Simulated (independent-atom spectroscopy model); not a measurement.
Calculated thin-foil intensities (RBEB ionisation, xraylib yields and rates) for an ideal detector. Only a fixed set of main lines is modelled (Kα, Kβ; from Sc Lℓ, Lη, Lα, Lβ1-4,6,15, Lγ1-3; from Gd Mα and Mβ, which are rough), and Siegbahn partners within 80 eV are merged at their weighted mean. Lines under 0.5 % are left out. Conditions: 200 keV beam, spectrum up to 20 keV.

Question: Every element of the compound shows at least one peak. Which elements are present, and in what ratio?

```
energy (keV)  relative intensity
       1.522                78.5
       1.570                20.3
       2.767                 1.8
       2.957                0.54
       3.133                48.1
       3.188                 3.8
       3.317                18.6
       3.389                 4.7
       3.437                 1.2
       3.528                 4.8
       3.604               100.0
       3.718                 1.9
       3.844                43.7
       3.915                16.8
       3.951                0.87
       3.954                 1.7
       3.980                0.78
       4.101                12.6
       4.331                0.54
       4.349                 5.6
       4.465                43.4
       4.600                 3.4
       4.827                19.3
       4.897                 7.6
       5.157                 6.9
       5.531                 3.1
       5.804                 1.7
       6.545                 2.1
       7.411                47.0
       7.580                0.53
       8.313                 3.8
       8.402                19.7
       8.537                 5.1
       8.757                 8.0
       9.780                 3.5
      10.121                 2.2
```

In this model the signal per atom, relative to the largest, is 1.00 for the peak at 1.522, 0.613 for the peak at 3.133, 0.637 for the peak at 3.604, 0.553 for the peak at 4.465.

Answer: BaYbCdSb₂. Assignments: 1.522 Yb Mα1,2, 1.570 Yb Mβ, 2.767 Cd Lℓ, 2.957 Cd Lη, 3.133 Cd Lα1,2, 3.188 Sb Lℓ, 3.317 Cd Lβ1, 3.389 Cd Lβ3,4, 3.437 Sb Lη, 3.528 Cd Lβ2,15, 3.604 Sb Lα1,2, 3.718 Cd Lγ1, 3.844 Sb Lβ1, 3.915 Sb Lβ3,4, 3.951 Cd Lγ2,3, 3.954 Ba Lℓ, 3.980 Sb Lβ6, 4.101 Sb Lβ2,15, 4.331 Ba Lη, 4.349 Sb Lγ1, 4.465 Ba Lα1,2, 4.600 Sb Lγ2,3, 4.827 Ba Lβ1, 4.897 Ba Lβ3,4, 5.157 Ba Lβ2,15, 5.531 Ba Lγ1, 5.804 Ba Lγ2,3, 6.545 Yb Lℓ, 7.411 Yb Lα1,2, 7.580 Yb Lη, 8.313 Yb Lβ4, 8.402 Yb Lβ1, 8.537 Yb Lβ3, 8.757 Yb Lβ2,15, 9.780 Yb Lγ1, 10.121 Yb Lγ2,3. Intensity over signal per atom gives Yb 78.5/1.00 ≈ 78, Cd 48.1/0.613 ≈ 78, Sb 100.0/0.637 ≈ 160, Ba 43.4/0.553 ≈ 78, in the ratio 1 : 1 : 2 : 1.
